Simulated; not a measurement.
Polymorphs of Al, each relaxed with plane-wave PAW PBE:

A: P-3m1, a = b = 2.8507 Å, c = 25.8239 Å, α = β = 90.00°, γ = 120.00°

B: simple cubic (Pm-3m), a = b = c = 2.7214 Å, α = β = γ = 90.00°

C: fcc (Cu type) (Fm-3m), a = b = c = 4.0396 Å, α = β = γ = 90.00°

D: Fd-3m, a = b = c = 7.4827 Å, α = β = γ = 90.00°

### Question
Put the candidates in order of energy per atom at 0 K, lowest first, for PBE.

### Answer
C (+0 meV/atom), A (+5 meV/atom), D (+160 meV/atom), B (+371 meV/atom)

Typed or built starts, not in the databases checked: A; B; D. Not the usual ambient phase: A; B; D. All cells were relaxed under the symmetry of their starts (and spin orders); stability against distortions was not tested throughout.

Energies hold the estimated change up to a 700 eV cutoff; steps of a few meV lie near the error of the meshes.

Potentials: the earlier of the program's two PAW sets.
